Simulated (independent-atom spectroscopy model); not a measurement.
Simulated ion backscattering from a thin film (Rutherford cross sections with L'Ecuyer screening, mean atomic weights, no energy loss or resonances); ideal resolution, and atoms about as light as the ion give no peak. Conditions: 2 MeV ⁴He ions, scattering angle 165°.

Problem. Every element of the compound shows at least one peak. Which elements are present, and in what ratio?

```csv
energy (keV),relative intensity
1200,20.6
1408,11.7
1501,100.0
```

In this model the signal per atom, relative to the largest, is 0.353 for the peak at 1200, 0.703 for the peak at 1408, 1.00 for the peak at 1501.

Solution. Sc₂Mn₁₂P₇. Assignments: 1200 P, 1408 Sc, 1501 Mn. Intensity over signal per atom gives P 20.6/0.353 ≈ 58, Sc 11.7/0.703 ≈ 17, Mn 100.0/1.00 ≈ 100, in the ratio 7 : 2 : 12.
